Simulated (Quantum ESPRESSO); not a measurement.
**Electric field gradients in Cs4SeS (changed cell)**

```
Cs4SSe
1.0
    5.92934     0.00000     0.00000
   -2.96467     5.13495     0.00000
    0.00000     0.00000     8.02207
Cs Se S
4 1 1
Direct
  0.00000   0.00000   0.50397
  0.00000   0.00000   0.99603
  0.66667   0.33333   0.25000
  0.33333   0.66667   0.75000
  0.33333   0.66667   0.25000
  0.66667   0.33333   0.75000
```
The cell was made here from a computed Materials Project entry: one of 2 S replaced by Se, cell and atoms relaxed (PBE without dispersion, pw.x of a modified build of Quantum ESPRESSO, symmetry kept). The parent is Cs2S in P6₃/mmc; whether this form has been observed was not checked. The swapped cell is a model, not a known phase. Stability against distortions was not tested.

Principal values are ordered |Vxx| ≤ |Vyy| ≤ |Vzz|, η = (Vxx − Vyy)/Vzz, and C_Q = eQVzz/h is given by its size. Cores are frozen. Against all-electron runs on small test molecules, this scheme's |Vzz| missed by −3 % on S. Cs, Se had no test against all-electron runs. Spin–orbit coupling is left out, a limit on Cs. The structure is static (0 K, no zero-point motion).

Quadrupole moments taken as inputs (sizes, barn, from the tables of PySCF and pymatgen): ¹³³Cs 0.00343, ³³S 0.0678.

Question: What do the calculations give at each independent site (field gradients by PBE PAW (JTH datasets; density from pw.x of Quantum ESPRESSO, gradients reconstructed from it by a script), 20 Ha, k-mesh 5×5×3 through Γ)?

Answer: 
| site | site symmetry | Vzz (a.u.) | η_Q | ∣C_Q∣ (MHz) |
|---|---|---|---|---|
| Cs1 (atoms 1, 2) | 3m | 0.754 | 0.00 | 0.61 (¹³³Cs) |
| Cs2 (atom 3) | -6m2 | 0.372 | 0.00 | 0.30 (¹³³Cs) |
| Cs3 (atom 4) | -6m2 | 0.287 | 0.00 | 0.23 (¹³³Cs) |
| Se (atom 5) | -6m2 | 0.239 | 0.00 | – |
| S (atom 6) | -6m2 | 0.081 | 0.00 | 1.29 (³³S) |
